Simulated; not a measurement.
CdTe in space group C2/c (No. 15; Cd on 4c, Te on 4e), the unnamed program at the PBE level (PAW), all energies at zero smearing, with the estimated change up to a 700 eV cutoff added, with one set of potentials and settings (totals compare only within such a set). Cell of 4 atoms (2 Cd, 2 Te): -30469.978 eV.

```
element                reference phase  E (eV/atom)
-------  -----------------------------  -----------
Cd       P6_3/mmc, 2 atoms in the cell   -8254.4547
Te         P3_221, 3 atoms in the cell   -6979.9590
```

Formation energy per atom, worked out: (-30469.978 − 2×(-8254.4547) − 2×(-6979.9590))/4 = -0.288 eV/atom (-28 kJ per mol of atoms), at 0 K, without zero-point energy or fitted corrections.

A made-up cell: these elements were put on the sites of a structure type; neither database checked (COD, Materials Project) lists it. It is not the phase usual at ambient conditions (space group No. 216). The cell was relaxed with PBE under the symmetry of its start; its stability against distortions is not shown here. The references are the lowest solids computed at this level, not always the standard phases. Scalar-relativistic: spin–orbit coupling is off unless named, which matters more the heavier the elements.

Potentials: the later of the program's two PAW sets.
